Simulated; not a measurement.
How far is this RbH₆Pt from the hull?

Level of theory: DFT PBE, scalar-relativistic, plane waves, PAW. All cells share a 420 eV cutoff and Γ-centred k meshes spaced at most about 0.3 Å⁻¹ (about 0.25 or finer for metals, 2π included). No spin polarisation.

Energies over the elements count from the elements' standard structures at the same level (H₂ as a molecule), with no fitted energy shifts.

All energies are static (0 K, no zero-point motion). These runs have no spin–orbit coupling, which can matter for Pt. With hydrogen, zero-point motion can shift formation energies by some tens of meV/atom.

The competitors are the elements and 4 reference phases of this chemical system (from databases or known types: Rb2H4Pt, Rb2H6Pt, Rb3H5Pt, RbH), relaxed at the same level; other known phases may be missing.

The candidate was reached from: random cell.

```
Rb H Pt
1.0
     4.09386    0.00000    0.00000
     0.00000    4.09386    0.00000
     0.00000    0.00000    4.09386
Rb H Pt
1 6 1
Direct
  0.00000 0.00000 0.00000
  0.00000 0.50000 0.50000
  0.50000 0.00000 0.50000
  0.50000 0.50000 0.00000
  0.50000 0.00000 0.00000
  0.00000 0.50000 0.00000
  0.00000 0.00000 0.50000
  0.50000 0.50000 0.50000
```

Task: Is it stable, and against what?

Result: Not stable. Its formation energy is 1.020 eV/atom. The lowest competing mixture at this composition is this:

| phase | space group | source | share of atoms | ΔE_f (eV/atom) |
| --- | --- | --- | --- | --- |
| H₂ gas | - | element | 0.3750 | 0.000 |
| Pt | - | element | 0.0625 | 0.000 |
| Rb2H6Pt | Fm-3m (No. 225) | Materials Project | 0.5625 | -0.397 |

The mixture lies at -0.223 eV/atom, and the candidate lies 1.24 eV/atom above it. The candidate matches no cell in the subsets of the Crystallography Open Database and the Materials Project at hand. Such a cell could exist only far from equilibrium.
